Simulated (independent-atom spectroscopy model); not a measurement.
# X-ray reflectivity of Ti / B₄C / SiO₂

Model calculation of the specular X-ray reflectivity by Parratt recursion with Névot-Croce roughness and Henke factors; no beam divergence or background; θ is the grazing angle of incidence, not 2θ. Photon energy 6930.3 eV; layers from the top.

```
layer  density (g/cm³)  thickness (nm)  roughness of its top (nm)
   Ti              4.5            9.57                       0.11
  B₄C              2.4            41.7                       0.17
 SiO₂              2.2       substrate                       0.66
```

```
θ (°)  log₁₀ R
 0.07    -0.02
 0.09    -0.03
 0.11    -0.03
 0.13    -0.04
 0.15    -0.05
 0.17    -0.06
 0.19    -0.07
 0.21    -0.08
 0.23    -0.09
 0.25    -0.12
 0.27    -0.24
 0.29    -0.30
 0.31    -0.38
 0.33    -0.45
 0.35    -0.52
 0.37    -0.62
 0.39    -0.71
 0.41    -0.81
 0.43    -0.92
 0.45    -1.04
 0.47    -1.18
 0.49    -1.32
 0.51    -1.47
 0.53    -1.64
 0.55    -1.83
 0.57    -2.03
 0.59    -2.22
 0.61    -2.42
 0.63    -2.59
 0.65    -2.69
 0.67    -2.67
 0.69    -2.61
 0.71    -2.55
 0.73    -2.50
 0.75    -2.45
 0.77    -2.40
 0.79    -2.39
 0.81    -2.39
 0.83    -2.40
 0.85    -2.41
 0.87    -2.44
 0.89    -2.48
 0.91    -2.54
 0.93    -2.61
 0.95    -2.68
 0.97    -2.75
 0.99    -2.85
 1.01    -2.97
 1.03    -3.10
 1.05    -3.23
 1.07    -3.37
 1.09    -3.52
 1.11    -3.66
 1.13    -3.75
 1.15    -3.74
 1.17    -3.70
 1.19    -3.63
 1.21    -3.55
 1.23    -3.47
 1.25    -3.40
```

The reflectivity stays below one half from 0.31° on. Away from its ends the grid shows 2 minima deeper than 0.02 in log₁₀ R, and log₁₀ R is -3.4 at 1.25°.
